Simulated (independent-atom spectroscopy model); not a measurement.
Simulated ion backscattering from a thin film (Rutherford cross sections with L'Ecuyer screening, mean atomic weights, no energy loss or resonances); ideal resolution, and atoms about as light as the ion give no peak. Conditions: 0.3 MeV ¹H ions, scattering angle 150°.

Question: Which composition gives this spectrum?

```
energy (keV)  relative intensity
       246.1                 3.9
       289.7                34.7
       294.5               100.0
```

In this model the signal per atom, relative to the largest, is 0.0130 for the peak at 246.1, 0.347 for the peak at 289.7, 1.00 for the peak at 294.5.

A. Tl₂AgF₂
B. Tl₂Ag₃F
C. Tl₂Ag₂F
D. TlAgF₃

Answer: D. Assignments: 246.1 F, 289.7 Ag, 294.5 Tl. Intensity over signal per atom gives F 3.9/0.0130 ≈ 300, Ag 34.7/0.347 ≈ 100, Tl 100.0/1.00 ≈ 100, in the ratio 3 : 1 : 1.
